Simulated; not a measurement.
The relaxed structure here is a generated cell of Pt: the first start was made by placing the elements on the sites of a structure type, and the end was not matched to a known phase here, so it may be hypothetical. Known forms of Pt include space group No. 225.

One stationary structure of Pt. Space group Fddd (No. 70), AFLOW prototype A_oF8_70_a. Method: r2SCAN (plane waves to 500 eV, PAW, scalar-relativistic).

```xyz
2
Lattice="0.0000 2.3635 4.8336 1.3620 0.0000 4.8336 1.3620 2.3635 0.0000" Properties=species:S:1:pos:R:3 pbc="T T T"
Pt     0.6810     1.1818     2.4168
Pt     0.0000     0.0000     0.0000
```

```json
{
 "volume_per_atom": "15.56 Å³",
 "band_gap": "zero (metallic)",
 "Density of states at the Fermi level": "about 1.2 states/eV/atom (0.05 eV Fermi–Dirac broadening, 20×20×20 k-mesh)",
 "shortest_distances": "Pt–Pt 2.72 Å",
 "k-mesh": "20×20×20"
}
```

No spin polarisation in the result.

The run could not lose the symmetry of its start: the end is stationary, and may be a saddle point rather than a minimum.

All atoms sit on sites fixed by symmetry, so only the cell could relax.
